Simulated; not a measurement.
In$_{2}$O$_{3}$ (corundum, R-3c), PBEsol in a plane-wave PAW code. The conduction-band minimum lies at Γ, with 1 equivalent valley. Second derivatives d²E/dk² of the lowest band at one valley (eV·Å²), along Cartesian directions:

```
direction  d²E/dk²
---------  -------
[100]        50.13
[010]        50.13
[001]        50.78
[110]        50.13
[101]        50.46
[011]        50.47
```

Problem. Find the principal effective masses, the density-of-states mass and the conductivity mass.

Solution. Off-diagonal terms follow from H_xy = H[110] − (H_xx + H_yy)/2, and m*/mₑ = 7.620 eV·Å² over each eigenvalue: 0.15, 0.15, 0.15. One valley's DOS mass (m₁m₂m₃)^(1/3) = 0.15, conductivity mass 3/(Σ 1/mᵢ) = 0.15 mₑ.

Problem. What effective density of states Nc follows at 300 K for parabolic valleys?

Solution. Nc = 2.509e19 × 1 × (0.15)^(3/2) ≈ 1.5e18 cm⁻³.

The first step of the workflow began from a Materials Project structure, measured or hypothetical; the Crystallography Open Database files this formula in space group No. 167, but the cells were not matched. It is not the phase usual at ambient conditions (space group No. 206). The PBEsol relaxation kept the symmetry of its start; whether a distortion lowers the energy is not shown. Scalar-relativistic: spin–orbit coupling is off unless named, which matters more the heavier the elements.

Potentials: the earlier of the program's two PAW sets. The files were generated under PBE; for other functionals the program regenerates the frozen cores, and for LDA and PBEsol the local potential too.

Edges and masses are those of Kohn–Sham bands, whose gap is no quasiparticle gap.
